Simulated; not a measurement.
AlGaAs2 in space group R3m (No. 160; Al on 3a, Ga on 3a, As on 3a, As on 3a) under volume change, plane-wave PAW r²SCAN, shape and atoms relaxed at each volume.

| V (Å³/atom) | E − E(relaxed) (meV/atom) | P (GPa) | gap on the k-mesh (eV) |
|---|---|---|---|
| 20.771 | [?] | [?] | [?] |
| 21.456 | 21.3 | 5.25 | 1.65 |
| 22.140 | 5.0 | 2.42 | 1.52 |
| 22.825 | 0.0 | 0.00 | 1.34 |
| 23.510 | [?] | [?] | [?] |
| 24.195 | 17.1 | -3.80 | 0.98 |
| 24.879 | 36.6 | -5.27 | 0.80 |

**Question.** What belongs in the gaps?

**Answer.** 
- 20.771, E − E(relaxed) (meV/atom): 50.6
- 20.771, P (GPa): 8.59
- 20.771, gap on the k-mesh (eV): 1.60
- 23.510, E − E(relaxed) (meV/atom): 4.5
- 23.510, P (GPa): -2.05
- 23.510, gap on the k-mesh (eV): 1.16

**Question.** What does a third-order Birch–Murnaghan fit give for V₀, B₀ and B′?

**Answer.** V₀ = 22.83 Å³/atom, B₀ = 74.0 GPa, B′ = 4.4.

The first step of the workflow began from a Materials Project structure, measured or hypothetical; the Crystallography Open Database copy checked does not list it. With Al and Ga taken as one species the cell has the higher symmetry F-43m, so it may be an ordered model of a mixed-site phase. Whether it is the stable phase at ambient conditions was not checked. The r²SCAN relaxation kept the symmetry of its start; its stability against distortions is not shown here. Spin–orbit coupling is left out wherever it is not named.

Potentials: the later of the program's two PAW sets.
